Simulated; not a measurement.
## CmAs in the rocksalt structure

Computed with an electronic-structure code (plane waves, PAW, 420 eV cutoff): PBE+U (U_eff = 4 eV on Cm 5f), scalar-relativistic, collinear spin, 8×8×8 k-mesh, Gaussian smearing of 0.05 eV; PAW files: the program's generated set soft_2.

```
CELL_PARAMETERS angstrom
0.00000 2.98398 2.98398
2.98398 0.00000 2.98398
2.98398 2.98398 0.00000
ATOMIC_POSITIONS crystal
Cm 0.50000 0.50000 0.50000
As 0.00000 0.00000 0.00000
```

The start was a prototype's sites filled with these elements; the Crystallography Open Database holds the compound in this structure.

The geometry is fixed. Moments are started on Cm in several ways. q is the propagation vector of an order in a doubled cell, in units of this cell's reciprocal vectors; doubled cells take an equivalent mesh or are counted from a ferromagnetic run in the same cell, unless said otherwise. Energies count from the first row, the state in which the cell was relaxed.

The starts:
- ferromagnetic
- no spin polarisation
- antiparallel, q = (0, 0, 1/2)
- antiparallel, q = (0, 1/2, 1/2)

(1) Which start ends lowest?

Answer:

(1) Lowest: ferromagnetic.

```json
{"start": "ferromagnetic", "largest typed moment (μB)": "7.54*", "ΔE (meV/atom)": "0.0", "gap on the mesh (eV)": "metal", "P (GPa)": "0.0", "final spin moments (μB)": "Cm 6.84; As -0.13"}
{"start": "no spin polarisation", "largest typed moment (μB)": "0.00", "ΔE (meV/atom)": "3831.0", "gap on the mesh (eV)": "metal", "P (GPa)": "-3.9", "final spin moments (μB)": "none"}
{"start": "antiparallel, q = (0, 0, 1/2)", "largest typed moment (μB)": "7.00*", "ΔE (meV/atom)": "4.7", "gap on the mesh (eV)": "metal", "P (GPa)": "0.1", "final spin moments (μB)": "Cm 6.86, -6.86"}
{"start": "antiparallel, q = (0, 1/2, 1/2)", "largest typed moment (μB)": "7.00*", "ΔE (meV/atom)": "4.7", "gap on the mesh (eV)": "metal", "P (GPa)": "0.0", "final spin moments (μB)": "Cm 6.84, -6.84; As 0.06, -0.06"}
```

A star marks runs that didn't start from the typed moments alone: they went on from the state of an earlier run.

The program noted a lower state or an instability beside: antiparallel, q = (0, 0, 1/2); antiparallel, q = (0, 1/2, 1/2). The lower rows of the table may be what it saw.

The row without spin polarisation prices the pairing of the open shell's electrons, in one of several fillings that the shell can take under U, not a magnetic ordering energy.

Only orders that fit these small cells were tried, so the real crystal's order may be another.

Hund's first rule gives Cm³⁺ with 7 f electrons 7 unpaired spins, a spin moment of 7 μB; the run has 6.84 μB on Cm (atomic spheres) and 7.06 f electrons on orthogonalised orbitals. The moment is close to the ion's, so in this run the shell is localised and nearly fully polarised.

No spin–orbit coupling, a notable omission for heavy elements. The run wasn't fully tested for a lower electronic state. Site moments are of spin, integrated over atomic spheres.

Time and hardware: 6 of the runs behind this (inputs of 2 to 4 atoms) needed 5.9 to 22 s of wall time each (median 14 s), on 2 threads (processor not recorded). Launch command: `dft run input.yaml --threads 2 --pin off --max-ram 2662MiB --backend cpu --events-out ev --progress --plain --runs-dir out`. The program was a development build.
